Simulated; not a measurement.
An input:

Input:
```yaml
crystal:
  lattice:
    - [4.1953999339, 0.0, 0.0]
    - [0.0, 4.1953999339, 0.0]
    - [0.0, 0.0, 5.9441300437]
  atoms:
    - { symbol: Hg, position: [0.5, 0.0, 0.7628083051] }
    - { symbol: Hg, position: [0.0, 0.5, 0.2371916949] }
    - { symbol: Se, position: [0.0, 0.0, 0.5] }
    - { symbol: S, position: [0.5, 0.5, 0.0] }
kpoints:
  mp_grid: { grid: [10, 10, 7] }
  band_path:
    path:
      - [[0.0, 0.0, 0.0], [0.0, 0.5, 0.0], [0.5, 0.5, 0.0], [0.0, 0.0, 0.0], [0.0, 0.0, 0.5], [0.0, 0.5, 0.5], [0.5, 0.5, 0.5], [0.0, 0.0, 0.5]]  # Γ-X-M-Γ-Z-R-A-Z
      - [[0.0, 0.5, 0.0], [0.0, 0.5, 0.5]]  # X-R
      - [[0.5, 0.5, 0.0], [0.5, 0.5, 0.5]]  # M-A
    npoints: 12
basis: { xc_grid: 2 }
hamiltonian:
  xc: lda
  pseudopotentials: { kind: paw }
scf:
  n_extra_bands: 8
  convergence: { dr2_threshold: 0.0000000001 }
  occupations: { method: gaussian, width: 0.05 }
checkpoint: { write: metal.run }
output:
  forces: true
  stress: true
  eigenvalues: true
  cutoff_correction: 700 eV
  dos:
    e_range: [-15.0, 12.0]
    de: 0.05
    nscf_kmesh: { grid: [15, 15, 11] }
    projected: { site_lists: { cell: [Hg, S, Se] } }
```

Task: How many symmetry operations and irreducible k-points will the run report?

Result: 8 operations, 84 of 700 k-points.

Task: With a cutoff of 420 eV, how many plane waves at Γ?

Result: 1999.

It took roughly 2.5 core-minutes on shared server cores.

Space group P-4m2. The workflow started from a Materials Project entry (that database holds measured and hypothetical structures alike); the Crystallography Open Database copy checked does not list it. Whether it is the stable phase at ambient conditions was not checked. Symmetry was held in the LDA relaxation; of distortions, only those at the zone centre were tested. Scalar-relativistic: spin–orbit coupling is off unless named, which matters more the heavier the elements.

Potentials: the later of the program's two PAW sets.

The program is a plane-wave DFT code.
